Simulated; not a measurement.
The calculation used an electronic-structure code, DFT PBE, scalar-relativistic, plane waves, PAW, and for the lanthanide a 4f-in-core norm-conserving potential. All cells share a 690 eV cutoff and Γ-centred k meshes spaced at most about 0.3 Å⁻¹ (about 0.25 or finer for metals, 2π included). Spin is collinear in cells that carry moments; the others ran without spin or lost their moments.

Each guess is relaxed in cell and atoms at zero pressure, on a coarse mesh first where it starts far from rest and then on a converged one. The steps can't lower the symmetry of the start, but it can rise. Energies are static (0 K, no zero-point motion).

Two unrelaxed guesses for SmRhO3:

A. (collinear spin from parallel moments)

```yaml
crystal:
  lattice:
    - [4.01559, 0.00000, 0.00000]
    - [0.00000, 4.01559, 0.00000]
    - [0.00000, 0.00000, 4.01559]
  atoms:
    - { symbol: Sm, position: [0.50000, 0.50000, 0.50000] }
    - { symbol: Rh, position: [0.00000, 0.00000, 0.00000] }
    - { symbol: O, position: [0.50000, 0.50000, 0.00000] }
    - { symbol: O, position: [0.50000, 0.00000, 0.50000] }
    - { symbol: O, position: [0.00000, 0.50000, 0.50000] }
```

B. (collinear spin from parallel moments)

```yaml
crystal:
  lattice:
    - [3.90996, 0.00000, 0.00000]
    - [0.00000, 3.90996, 0.00000]
    - [0.00000, 0.00000, 3.90996]
  atoms:
    - { symbol: Sm, position: [0.00000, 0.00000, 0.00000] }
    - { symbol: Rh, position: [0.50000, 0.50000, 0.50000] }
    - { symbol: O, position: [0.50000, 0.50000, 0.00000] }
    - { symbol: O, position: [0.00000, 0.50000, 0.50000] }
    - { symbol: O, position: [0.50000, 0.00000, 0.50000] }
```

Problem. Do they relax into the same structure? If not, which is lower?

Solution. No. B ends lower, by 1.12 eV/atom. A: Pm-3m at 13.0 Å³/atom → Pm-3m (cubic perovskite type) at 17.5 Å³/atom; B: Pm-3m at 12.0 Å³/atom → Pm-3m (cubic perovskite type) at 12.3 Å³/atom. Counting O atoms around Rh and Sm (those within 1.25 times the shortest such distance or 1.15 times the sum of covalent radii, 1.27 where that leaves under three; the shortest distance is added where it exceeds 1.18 times the sum of covalent radii), the end of A has Sm 6, Rh 12 from 3.1 Å and the end of B has Sm 12, Rh 6. End of A. Conventional cell: a = 4.442 Å. Sm has 6 O at 2.22 Å; Rh is surrounded by 12 O at 3.14 Å (long against the sum of covalent radii); around O lie 2 Sm at 2.22 Å, 4 Rh at 3.14 Å and 8 O at 3.14 Å. End of B. Conventional cell: a = 3.944 Å. Sm has 12 O at 2.79 Å and 8 Rh at 3.42 Å; Rh has 6 O at 1.97 Å and 8 Sm at 3.42 Å; O has 2 Rh at 1.97 Å, 4 Sm at 2.79 Å and 8 O at 2.79 Å.

Ends held by symmetry can be saddle points. Another magnetic order may lie lower.

The lanthanide is trivalent by construction, without f bands, f moments or other valences.
